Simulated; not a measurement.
A run. Input:

Input:
```yaml
crystal:
  lattice:
    - [0.0, 2.6063544725, 2.6063544725]
    - [2.6063544725, 0.0, 2.6063544725]
    - [2.6063544725, 2.6063544725, 0.0]
  atoms:
    - { symbol: Pd, position: [0.0, 0.0, 0.0] }
    - { symbol: Mo, position: [0.5, 0.5, 0.5] }
kpoints:
  mp_grid: { grid: [14, 14, 14] }
basis: { xc_grid: 2 }
hamiltonian:
  xc: pbe
  pseudopotentials: { paw: { folder: ./paw }, kind: paw }
scf:
  occupations: { method: gaussian, width: 0.1 }
relax:
  f_tol: 0.01
  max_steps: 60
  cell: { stress_tol: 0.015 }
output: { eigenvalues: true }
```

Output (shortened):

```
Pseudopotential: Pd, paw, valence charge 18
Pseudopotential: Mo, paw, valence charge 14
Functional definition: PBE
Crystal: 2 atoms, lattice volume = 35.410 Å³
Basis set: ecut = 420 eV, 701 PW (Γ), exchange–correlation on 50×50×50 points (8 copies of the dense FFT grid, shifted against one another)
Bands: 20, of which v1, the nominal top of the filled ones, is band 16 counted from 1 (15 counted from 0)
Symmetry: 48 space group operations
Space group: Fm-3m (ITA 225), of the structure as read, at distance tolerance 3.3e-5 Å
k-points: 104 of 2744
SCF iter   1: F=—  HF=-11929.466428 eV  |F-HF|=—  |Δ(HF+E_count)|=         —  Δρ=1.89e-1  dr2=1.66e1  ethr=3.10e-3  ⟨swp⟩=5.1  Hψ=8108  notcnv=0
preconditioner: auto → Kerker (q_TF=auto, 2.683 Å⁻¹)
SCF iter   2: F=—  HF=-11927.335166 eV  |F-HF|=—  |Δ(HF+E_count)|=    2.13e0  Δρ=8.22e-2  dr2=3.30e0  ethr=3.10e-3  ⟨swp⟩=2.0  Hψ=4789  notcnv=0  defer=15
SCF iter   3: F=—  HF=-11926.791316 eV  |F-HF|=—  |Δ(HF+E_count)|=   5.44e-1  Δρ=1.81e-2  dr2=1.62e-1  ethr=3.10e-3  ⟨swp⟩=2.0  Hψ=3607  notcnv=0  defer=13
SCF iter   4: F=—  HF=-11926.769988 eV  |F-HF|=—  |Δ(HF+E_count)|=   2.13e-2  Δρ=3.02e-3  dr2=2.44e-3  ethr=5.07e-4  ⟨swp⟩=1.2  Hψ=2604  notcnv=0  defer=13
SCF iter   5: F=—  HF=-11926.770542 eV  |F-HF|=—  |Δ(HF+E_count)|=   5.54e-4  Δρ=9.75e-4  dr2=3.18e-4  ethr=7.64e-6  ⟨swp⟩=1.4  Hψ=2225  notcnv=0  defer=13
SCF iter   6: F=—  HF=-11926.770603 eV  |F-HF|=—  |Δ(HF+E_count)|=   6.09e-5  Δρ=1.94e-4  dr2=1.07e-5  ethr=9.94e-7  ⟨swp⟩=2.0  Hψ=2858  notcnv=0  defer=13
SCF iter   7: F=—  HF=-11926.770612 eV  |F-HF|=—  |Δ(HF+E_count)|=   8.90e-6  Δρ=4.24e-5  dr2=7.26e-7  ethr=3.35e-8  ⟨swp⟩=2.2  Hψ=2708  notcnv=0  defer=13
SCF iter   8: F=-11926.770612 eV  HF=-11926.770612 eV  |F-HF|=3.99e-8  |Δ(HF+E_count)|=   9.52e-8  Δρ=9.89e-6  dr2=5.47e-8  ethr=3.13e-10  ⟨swp⟩=5.6  Hψ=8004  notcnv=0
SCF 1 converged in 8 iterations: F = -11926.770612 eV  dr2 = 5.47e-8
relax step   1: F+E_penalty+E_count = -11926.77061171 eV  Δ(F+E_penalty+E_count) = +0.000e0 eV  max|allowed force component| = 0.0 eV/Å  Δτ_max = 0.0000 Å  P = +0.100 GPa  Ω = 35.410 Å³  (8 SCF iters, dr2 threshold 1.00e-7 eV, accepted)
Crystal: 2 atoms, lattice volume = 35.450 Å³
iter 1 solved again at ethr=8.65e-8 eV; its pass at ethr=3.10e-3 eV (dr2=2.77e-5 eV) is discarded
SCF iter   1: F=—  HF=-11926.770602 eV  |F-HF|=—  |Δ(HF+E_count)|=         —  Δρ=2.29e-4  dr2=3.20e-5  ethr=8.65e-8  ⟨swp⟩=2.0  Hψ=9956  notcnv=0
preconditioner: auto → Kerker (q_TF=auto, 2.682 Å⁻¹)
SCF iter   2: F=—  HF=-11926.770605 eV  |F-HF|=—  |Δ(HF+E_count)|=   2.89e-6  Δρ=1.05e-4  dr2=6.88e-6  ethr=8.65e-8  ⟨swp⟩=1.0  Hψ=2080  notcnv=0
SCF iter   3: F=—  HF=-11926.770600 eV  |F-HF|=—  |Δ(HF+E_count)|=   5.26e-6  Δρ=2.07e-5  dr2=2.11e-7  ethr=2.15e-8  ⟨swp⟩=1.2  Hψ=2101  notcnv=0
iter 4 did not close the SCF: its close was put off for the readings that it lacked (scf_convergence_deferred on its scf_iter line)
SCF iter   4: F=-11926.770600 eV  HF=-11926.770600 eV  |F-HF|=5.78e-9  |Δ(HF+E_count)|=   1.90e-8  Δρ=6.63e-6  dr2=1.50e-8  ethr=6.59e-10  ⟨swp⟩=2.0  Hψ=2607  notcnv=0
iter 5 did not close the SCF: its close was put off for the readings that it lacked (scf_convergence_deferred on its scf_iter line)
SCF iter   5: F=-11926.770600 eV  HF=-11926.770600 eV  |F-HF|=4.37e-11  |Δ(HF+E_count)|=  7.06e-10  Δρ=1.32e-6  dr2=6.86e-10  ethr=4.70e-11  ⟨swp⟩=2.0  Hψ=2407  notcnv=0
SCF iter   6: F=-11926.770600 eV  HF=-11926.770600 eV  |F-HF|=1.82e-11  |Δ(HF+E_count)|=  6.91e-11  Δρ=3.43e-7  dr2=5.09e-11  ethr=2.14e-12  ⟨swp⟩=1.5  Hψ=5527  notcnv=0
SCF 2 converged in 6 iterations: F = -11926.770600 eV  dr2 = 5.09e-11
relax step   2: F+E_penalty+E_count = -11926.77060001 eV  Δ(F+E_penalty+E_count) = +1.170e-5 eV  max|allowed force component| = 0.0 eV/Å  Δτ_max = 0.0000 Å  P = -0.092 GPa  Ω = 35.450 Å³  energy of the carried Pulay correction = -1.255e-5 eV  (6 SCF iters, …
Crystal: 2 atoms, lattice volume = 35.431 Å³
iter 1 solved again at ethr=1.86e-8 eV; its pass at ethr=3.10e-3 eV (dr2=5.94e-6 eV) is discarded
SCF iter   1: F=—  HF=-11926.770608 eV  |F-HF|=—  |Δ(HF+E_count)|=         —  Δρ=1.07e-4  dr2=6.91e-6  ethr=1.86e-8  ⟨swp⟩=2.0  Hψ=10014  notcnv=0
preconditioner: auto → Kerker (q_TF=auto, 2.682 Å⁻¹)
SCF iter   2: F=—  HF=-11926.770612 eV  |F-HF|=—  |Δ(HF+E_count)|=   3.56e-6  Δρ=4.87e-5  dr2=1.45e-6  ethr=1.86e-8  ⟨swp⟩=1.0  Hψ=2080  notcnv=0
SCF iter   3: F=—  HF=-11926.770612 eV  |F-HF|=—  |Δ(HF+E_count)|=   2.06e-7  Δρ=9.83e-6  dr2=4.64e-8  ethr=4.53e-9  ⟨swp⟩=1.1  Hψ=2101  notcnv=0
iter 4 did not close the SCF: its close was put off for the readings that it lacked (scf_convergence_deferred on its scf_iter line)
SCF iter   4: F=-11926.770612 eV  HF=-11926.770612 eV  |F-HF|=1.26e-9  |Δ(HF+E_count)|=   4.45e-9  Δρ=3.10e-6  dr2=3.31e-9  ethr=1.45e-10  ⟨swp⟩=2.0  Hψ=2614  notcnv=0
iter 5 did not close the SCF: its close was put off for the readings that it lacked (scf_convergence_deferred on its scf_iter line)
SCF iter   5: F=-11926.770612 eV  HF=-11926.770612 eV  |F-HF|=5.46e-12  |Δ(HF+E_count)|=  1.35e-10  Δρ=6.08e-7  dr2=1.45e-10  ethr=1.03e-11  ⟨swp⟩=2.0  Hψ=2399  notcnv=0
SCF iter   6: F=-11926.770612 eV  HF=-11926.770612 eV  |F-HF|=3.64e-12  |Δ(HF+E_count)|=  1.46e-11  Δρ=1.52e-7  dr2=9.48e-12  ethr=1.00e-12  ⟨swp⟩=1.6  Hψ=4918  notcnv=0
SCF 3 converged in 6 iterations: F = -11926.770612 eV  dr2 = 9.48e-12
relax step   3: F+E_penalty+E_count = -11926.77061153 eV  Δ(F+E_penalty+E_count) = -1.152e-5 eV  max|allowed force component| = 0.0 eV/Å  Δτ_max = 0.0000 Å  P = -0.001 GPa  Ω = 35.431 Å³  energy of the carried Pulay correction = -6.525e-6 eV  (6 SCF iters, …
Crystal: 2 atoms, lattice volume = 35.431 Å³
iter 1 solved again at ethr=1.90e-8 eV; its pass at ethr=3.10e-3 eV (dr2=6.08e-6 eV) is discarded
SCF iter   1: F=—  HF=-11926.770610 eV  |F-HF|=—  |Δ(HF+E_count)|=         —  Δρ=1.03e-6  dr2=6.73e-11  ethr=1.90e-8  ⟨swp⟩=3.4  Hψ=14931  notcnv=0
preconditioner: auto → Kerker (q_TF=auto, 2.682 Å⁻¹)
SCF iter   2: F=—  HF=-11926.770616 eV  |F-HF|=—  |Δ(HF+E_count)|=   6.43e-6  Δρ=5.82e-7  dr2=3.39e-11  ethr=1.00e-12  ⟨swp⟩=2.9  Hψ=4489  notcnv=0
SCF iter   3: F=—  HF=-11926.770616 eV  |F-HF|=—  |Δ(HF+E_count)|=  9.09e-12  Δρ=1.84e-7  dr2=6.77e-12  ethr=1.00e-12  ⟨swp⟩=1.0  Hψ=2080  notcnv=0
iter 4 did not close the SCF: its close was put off for the readings that it lacked (scf_convergence_deferred on its scf_iter line)
SCF iter   4: F=-11926.770616 eV  HF=-11926.770616 eV  |F-HF|=0.00e0  |Δ(HF+E_count)|=  3.64e-12  Δρ=3.31e-8  dr2=1.76e-13  ethr=1.00e-12  ⟨swp⟩=1.0  Hψ=2080  notcnv=0
iter 5 did not close the SCF: its close was put off for the readings that it lacked (scf_convergence_deferred on its scf_iter line)
SCF iter   5: F=-11926.770616 eV  HF=-11926.770616 eV  |F-HF|=0.00e0  |Δ(HF+E_count)|=    0.00e0  Δρ=1.27e-8  dr2=4.01e-14  ethr=1.00e-12  ⟨swp⟩=1.0  Hψ=2080  notcnv=0
iter 6 did not close the SCF: its close was put off for the readings that it lacked (scf_convergence_deferred on its scf_iter line)
SCF iter   6: F=-11926.770616 eV  HF=-11926.770616 eV  |F-HF|=1.82e-12  |Δ(HF+E_count)|=  1.82e-12  Δρ=3.39e-9  dr2=3.65e-15  ethr=1.00e-12  ⟨swp⟩=1.0  Hψ=2080  notcnv=0
iter 7 did not close the SCF: its close was put off for the readings that it lacked (scf_convergence_deferred on its scf_iter line)
SCF iter   7: F=-11926.770616 eV  HF=-11926.770616 eV  |F-HF|=3.64e-12  |Δ(HF+E_count)|=  1.82e-12  Δρ=8.02e-10  dr2=1.27e-16  ethr=1.00e-12  ⟨swp⟩=1.0  Hψ=2080  notcnv=0
SCF iter   8: F=-11926.770616 eV  HF=-11926.770616 eV  |F-HF|=0.00e0  |Δ(HF+E_count)|=  3.64e-12  Δρ=3.05e-10  dr2=3.07e-17  ethr=1.00e-12  ⟨swp⟩=1.2  Hψ=4598  notcnv=0
SCF 4 converged in 8 iterations: F = -11926.770616 eV  dr2 = 3.07e-17
relax step   4: F+E_penalty+E_count = -11926.77061648 eV  Δ(F+E_penalty+E_count) = -4.948e-6 eV  max|allowed force component| = 0.0 eV/Å  Δτ_max = 0.0000 Å  P = -0.001 GPa  Ω = 35.431 Å³  stress off target by 7.50e-4 GPa  SCF on the basis re-selected at this …
basis re-selected at this cell: Δ(F+E_penalty+E_count) = -4.948e-6 eV, ΔP =  0.000 GPa vs the last step
the relaxation is at rest under the 48 symmetry operations that the run kept from its start: a minimum is not shown …
SCF converged after 8 iterations
Stability not checked: this state was not tested for a lower state beside it, because too few of the mixer's solves of this state at the end of the SCF gave a …
Free energy (F): -11926.770616 eV
Harris-Foulkes:  -11926.770616 eV  (|F-HF|=0.00e0)
Internal energy: -11926.750179 eV  (E = F + TS)
E sigma→0 (E₀):  -11926.760398 eV
Entropy (-TS):   -0.020437 eV (-10.219 meV/atom)
Fermi energy:    17.413758 eV
--- Per-component energies (eV) ---
  E_band       = -308.452181
  E_kinetic    = 867.838155
  E_local      = -3137.424402  (includes V_loc(G=0)·N_el)
  E_nonlocal   = 517.988715
  E_hartree    = 1210.773560
  E_xc         = -313.120044
  E_vxc        = -392.684468  (∫ρ·V_xc dr)
  E_paw        = -7022.028932  (= ΣΔE_a)
  E_vpaw       = -585.717587  (= ΣTr[D̂ρ^β])
  E_aug_tail   = 0.000285  (compensation charges beyond the density's cutoff)
  E_ewald      = -4050.777517
  E_smearing   = -0.020437  (= −TS)
  E_closure    = 0.000000  (closes the sum)
  Σ components = -11926.770616   (vs F -11926.770616, Δ=0.00e0)
  [band-id]    e_kinetic+e_local+e_nonlocal+2·e_hartree+e_vxc+e_vpaw+e_augmentation_tail = -308.452181   (vs E_band -308.452181, Δ=3.89e-8)
--- Forces (eV/Å), atoms counted from 1 ---
  atom   1  Pd     0.00000000     0.00000000     0.00000000
  atom   2  Mo     0.00000000     0.00000000     0.00000000
  max |Σ_I F_I| component: 0.0 eV/Å
--- Stress (GPa, compression-positive) ---
       -0.000750       0.000000       0.000000
        0.000000      -0.000750       0.000000
        0.000000       0.000000      -0.000750
  P = ⅓ Tr σ = -0.0007 GPa (-0.007 kbar)
--- Band table (eV; the first three rows and the last of 104) ---
  k-point 0: bands = ["-67.9230", "-44.0522", "-33.6386", "-33.6386", "-33.6386", "-18.0595", "-18.0595", "-18.0595", "10.4930", "12.0191", "12.0191", "12.5831", "12.5831", "12.5831", "18.4738", "18.4738", "18.4738", "20.2323", "20.2323", "26.1592"]
  k-point 1: bands = ["-67.9230", "-44.0521", "-33.6388", "-33.6387", "-33.6387", "-18.0643", "-18.0610", "-18.0610", "10.6020", "12.0745", "12.0745", "12.5902", "12.6359", "12.6359", "18.3821", "18.4259", "18.4259", "20.0383", "20.0383", "26.3097"]
  k-point 2: bands = ["-67.9229", "-44.0518", "-33.6392", "-33.6388", "-33.6388", "-18.0777", "-18.0653", "-18.0653", "10.9218", "12.2380", "12.2380", "12.6161", "12.7901", "12.7901", "18.1263", "18.2738", "18.2738", "19.5364", "19.5364", "26.1557"]
  k-point 103: bands = ["-67.9220", "-44.0462", "-33.6506", "-33.6486", "-33.6400", "-18.1128", "-18.1070", "-18.1036", "12.4977", "12.7446", "13.1335", "13.1545", "14.5424", "14.6479", "16.7874", "17.1157", "17.5096", "18.0965", "20.1779", "20.9827"]
--- Relaxed structure (3 steps of the walk, 3 accepted, 1 SCFs on fresh bases) ---
  F+E_penalty+E_count = -11926.77061648 eV   max|allowed force component| = 0.0 eV/Å   (the final SCF, on the basis selected at the relaxed cell)
  cell:  # Å, volume = 35.4310 Å³
    - [0.0, 2.606860811446603, 2.606860811446603]
    - [2.606860811446603, 0.0, 2.606860811446603]
    - [2.606860811446603, 2.606860811446603, 0.0]
  atoms:
    - { symbol: Pd, position: [0.0, 0.0, 0.0] }
    - { symbol: Mo, position: [0.5, 0.5, 0.5] }
```

Cost: roughly 23 core-seconds on shared cores.

The start of the workflow was typed in or built on a structure type; neither database checked (COD, Materials Project) lists it. Its standing as an ambient phase is unchecked. The PBE relaxation kept the symmetry of its start; whether a distortion lowers the energy is not shown. The run is not spin-polarised. Its formation energy is positive at this level, so the cell may be metastable or incomplete. Spin–orbit coupling is left out wherever it is not named.

Potentials: the earlier of the program's two PAW sets.

The program is a plane-wave DFT code.
